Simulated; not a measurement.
An input:

Input:
```yaml
crystal:
  lattice:
    - [5.5249746754, 0.0, 0.0]
    - [0.0, 7.7818570173, 0.0]
    - [0.0, 0.0, 5.465533345]
  atoms:
    - { symbol: Na, position: [0.9775964681, 0.75, 0.9963170728] }
    - { symbol: Na, position: [0.0224035319, 0.25, 0.0036829272] }
    - { symbol: Na, position: [0.5224035319, 0.25, 0.4963170728] }
    - { symbol: Na, position: [0.4775964681, 0.75, 0.5036829272] }
    - { symbol: Ta, position: [0.0, 0.5, 0.5] }
    - { symbol: Ta, position: [0.5, 0.5, 0.0] }
    - { symbol: Ta, position: [0.5, 0.0, 0.0] }
    - { symbol: Ta, position: [0.0, 0.0, 0.5] }
    - { symbol: O, position: [0.7859249306, 0.4663095922, 0.2132470192] }
    - { symbol: O, position: [0.2140750694, 0.5336904078, 0.7867529808] }
    - { symbol: O, position: [0.7140750694, 0.5336904078, 0.7132470192] }
    - { symbol: O, position: [0.2859249306, 0.4663095922, 0.2867529808] }
    - { symbol: O, position: [0.2859249306, 0.0336904078, 0.2867529808] }
    - { symbol: O, position: [0.7140750694, 0.9663095922, 0.7132470192] }
    - { symbol: O, position: [0.2140750694, 0.9663095922, 0.7867529808] }
    - { symbol: O, position: [0.7859249306, 0.0336904078, 0.2132470192] }
    - { symbol: O, position: [0.5125030244, 0.75, 0.0659605214] }
    - { symbol: O, position: [0.4874969756, 0.25, 0.9340394786] }
    - { symbol: O, position: [0.9874969756, 0.25, 0.5659605214] }
    - { symbol: O, position: [0.0125030244, 0.75, 0.4340394786] }
kpoints:
  mp_grid: { grid: [5, 4, 5] }
  band_path:
    path:
      - [[0.0, 0.0, 0.0], [0.5, 0.0, 0.0], [0.5, 0.5, 0.0], [0.0, 0.5, 0.0], [0.0, 0.0, 0.0], [0.0, 0.0, 0.5], [0.5, 0.0, 0.5], [0.5, 0.5, 0.5], [0.0, 0.5, 0.5], [0.0, 0.0, 0.5]]  # Γ-X-S-Y-Γ-Z-U-R-T-Z
      - [[0.5, 0.0, 0.0], [0.5, 0.0, 0.5]]  # X-U
      - [[0.0, 0.5, 0.0], [0.0, 0.5, 0.5]]  # Y-T
      - [[0.5, 0.5, 0.0], [0.5, 0.5, 0.5]]  # S-R
      - [VBM, CBM]
    npoints: 5
basis: { xc_grid: 2 }
hamiltonian:
  xc: pbesol
  pseudopotentials: { kind: paw }
scf:
  n_extra_bands: 40
  convergence: { dr2_threshold: 0.0000000001 }
  occupations: { method: fixed }
checkpoint: { write: static.run }
output:
  forces: true
  stress: true
  eigenvalues: true
  cutoff_correction: 700 eV
  dos:
    e_range: [-15.0, 12.0]
    de: 0.05
    nscf_kmesh: { grid: [8, 6, 8] }
    projected: { site_lists: { cell: [Na, O, Ta] } }
```

**Question.** How many symmetry operations and irreducible k-points will the run report?

**Answer.** 8 operations, 27 of 100 k-points.

**Question.** With a cutoff of 420 eV, how many plane waves at Γ?

**Answer.** 4555.

It took roughly 7 core-minutes on shared server cores.

Space group Pnma. The workflow started from a Materials Project entry (that database holds measured and hypothetical structures alike); the Crystallography Open Database files this formula in space group No. 62, but the cells were not matched. Its standing as an ambient phase is unchecked. The PBEsol relaxation kept the symmetry of its start; phonons on a q-mesh show no instability. No spin polarisation was allowed. Spin–orbit coupling is left out wherever it is not named.

Potentials: the later of the program's two PAW sets.

The program is a plane-wave DFT code.
